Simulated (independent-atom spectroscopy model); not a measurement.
# X-ray fluorescence of SrMnV₂Ag₂O₈

Material: SrMnV₂Ag₂O₈, density 4.921 g/cm³ (from a DFT-relaxed cell). Calculated with the Sherman equation for a thick sample under monochromatic light: primary fluorescence only, ideal detector. Only a fixed set of main lines is modelled (Kα, Kβ; from Sc Lℓ, Lη, Lα, Lβ1-4,6,15, Lγ1-3; from Gd Mα and Mβ, which are rough), and Siegbahn partners within 80 eV are merged at their weighted mean. Lines under 1 keV or 0.3 % are left out.

Conditions: 30 keV photons, incidence 60°, take-off 40° from the surface.

| energy (keV) | assignment | relative intensity | depth (μm) |
| --- | --- | --- | --- |
| 2.984 | Ag Lα1,2 | 0.39 | 2.2 |
| 14.142 | Sr Kα1,2 | 19.8 | 27 |
| 15.832 | Sr Kβ1,3 | 3.9 | 33 |
| 16.085 | Sr Kβ2 | 0.51 | 34 |
| 21.990 | Ag Kα2 | 52.3 | 43 |
| 22.163 | Ag Kα1 | 100.0 | 44 |
| 24.932 | Ag Kβ1,3 | 32.0 | 51 |
| 25.456 | Ag Kβ2 | 5.6 | 52 |

The depth is the 1/e sampling depth of each line in this geometry.

No peak is listed for Mn, V, O: its lines are not excited, lie outside the range or fall under the cut.
